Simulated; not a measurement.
AlV in space group Cmmm (No. 65; Al on 2a, V on 2c) at seven volumes, plane-wave PAW LDA, shape and atoms relaxed at each. One row is withheld.

```
V (Å³/atom)  P (GPa)
-----------  -------
12.229         18.50
12.632         11.38
13.035             ?
13.438          0.01
13.842         -4.51
14.245         -8.40
14.648        -11.74
```

**Question.** Fit the shown pressures and predict the withheld one.

**Answer.** Third-order Birch–Murnaghan: P = (3/2)B₀(x^(7/2) − x^(5/2))[1 + (3/4)(B′ − 4)(x − 1)] with x = (V₀/V)^(2/3). Least squares on the six rows gives V₀ = 13.439 Å³/atom, B₀ = 162.1 GPa, B′ = 4.03. At V = 13.035, x = 1.0206 and P = 5.26 GPa. The run itself gave 5.27 GPa.

The workflow started from a Materials Project entry (that database holds measured and hypothetical structures alike); the Crystallography Open Database copy checked does not list it. With Al and V taken as one species the cell comes close to the higher symmetry I4/mmm (the relaxed axes stay orthorhombic), so it may be an ordered model of a mixed-site phase. Its standing as an ambient phase is unchecked. Symmetry was held in the LDA relaxation; its stability against distortions is not shown here. No spin polarisation was allowed.

Potentials: the later of the program's two PAW sets.
